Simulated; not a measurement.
# Computed frozen-phonon scan: Ta2O5 (space group Pmmm)

Ta2O5 (space group Pmmm)

```
CELL_PARAMETERS angstrom
      3.64920     0.00000     0.00000
      0.00000     3.83711     0.00000
      0.00000     0.00000     6.36506
ATOMIC_POSITIONS crystal
  Ta 0.50000 0.00000 0.50000
  Ta 0.00000 0.00000 0.00000
  O  0.50000 0.50000 0.50000
  O  0.00000 0.00000 0.67905
  O  0.00000 0.00000 0.32095
  O  0.00000 0.50000 0.00000
  O  0.50000 0.00000 0.00000
```

The atoms are displaced by Q × the pattern below (from a DFPT mode at Γ, largest move 1; Q in Å), at fixed cell.

| atom | x | y | z |
|---|---|---|---|
| Ta1 | 0.000 | 0.000 | 0.053 |
| Ta2 | 0.000 | 0.000 | 0.059 |
| O3 | 0.000 | 0.000 | -0.081 |
| O4 | 0.000 | 0.000 | -0.146 |
| O5 | 0.000 | 0.000 | -0.146 |
| O6 | 0.000 | 0.000 | 0.110 |
| O7 | 0.000 | 0.000 | -1.000 |

All values below come from LDA (plane waves to 420 eV, PAW, scalar-relativistic). k mesh 9×9×5 (Γ-centred), Fermi-Dirac smearing 0.05 eV. The energy includes the smearing's −TS. Stress and pressure are positive under compression. Spin-orbit coupling is left out, though Ta is heavy. Ta2O5 is run without spin polarisation. Ta2O5 was relaxed with its symmetry unable to fall. This structure of Ta2O5 comes from the Materials Project and wasn't matched to a measured cell, so whether it has been observed is unchecked. The zero of ΔE is the undisplaced structure.

```csv
Q (Å),ΔE (meV/cell),P (GPa),−dE/dQ from forces (eV/Å)
-0.660,-644,-8.7,-0.036
-0.550,-605,-7.4,-0.638
-0.440,-509,-5.7,-1.086
-0.330,-371,-3.9,-1.401
-0.220,-209,-2.1,-1.478
-0.110,-63,-0.6,-1.066
0.000,0,0.0,0.000
0.110,-63,-0.6,1.066
0.220,-209,-2.1,1.478
0.330,-371,-3.9,1.401
0.440,-509,-5.7,1.086
0.550,-605,-7.4,0.638
0.660,-644,-8.7,0.036
```

Summary:

- Energy at Q = 0.660 Å: -644 meV/cell
- Space group of the distorted cell: Pmm2 (No. 25), lowered from Pmmm
- Symmetry of the curve: even: the same for both signs
- Shape of the curve: a double well: the undisplaced structure is a maximum between two minima
- Position of the deepest minimum: just beyond 0.66 Å from zero, as the force at the last point is small and still points outward
- Depth of the well: about 644 meV/cell, cell held fixed
- Harmonic wavenumber from the curvature (finite differences): 401i cm⁻¹

(For displaced atoms, the force is minus the slope of the energy, and its curvature is a force constant, which sets phonon frequencies.)
